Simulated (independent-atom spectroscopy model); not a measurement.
**X-ray reflectivity of Ta / GaAs / BaTiO₃ / Al₂O₃**

Simulated: specular X-ray reflectivity by Parratt recursion with Névot-Croce roughness and Henke factors; no beam divergence or background; θ is the grazing angle of incidence, not 2θ. Photon energy 8047.8 eV; layers from the top.

```
 layer  density (g/cm³)  thickness (nm)  roughness of its top (nm)
    Ta             15.4            9.89                       0.24
  GaAs              4.8            33.3                       0.63
BaTiO₃             5.18            39.9                       0.85
 Al₂O₃             3.95       substrate                       0.87
```

```
θ (°)  log₁₀ R
 0.06    -0.01
 0.07    -0.01
 0.08    -0.01
 0.09    -0.01
  0.1    -0.01
 0.11    -0.02
 0.12    -0.02
 0.13    -0.02
 0.14    -0.02
 0.15    -0.02
 0.16    -0.02
 0.17    -0.03
 0.18    -0.03
 0.19    -0.03
  0.2    -0.03
 0.21    -0.03
 0.22    -0.04
 0.23    -0.04
 0.24    -0.04
 0.25    -0.04
 0.26    -0.04
 0.27    -0.05
 0.28    -0.05
 0.29    -0.05
  0.3    -0.06
 0.31    -0.06
 0.32    -0.07
 0.33    -0.07
 0.34    -0.08
 0.35    -0.08
 0.36    -0.09
 0.37    -0.10
 0.38    -0.10
 0.39    -0.11
  0.4    -0.12
 0.41    -0.13
 0.42    -0.15
 0.43    -0.16
 0.44    -0.17
 0.45    -0.19
 0.46    -0.21
 0.47    -0.23
 0.48    -0.26
 0.49    -0.29
  0.5    -0.33
 0.51    -0.37
 0.52    -0.41
 0.53    -0.46
 0.54    -0.52
 0.55    -0.59
 0.56    -0.66
 0.57    -0.75
 0.58    -0.86
 0.59    -0.99
  0.6    -1.11
 0.61    -1.23
 0.62    -1.37
 0.63    -1.54
 0.64    -1.70
 0.65    -1.83
```

The reflectivity stays below one half from 0.5° on. Away from its ends the grid shows no minima deeper than 0.02 in log₁₀ R, and log₁₀ R is -1.8 at 0.65°.
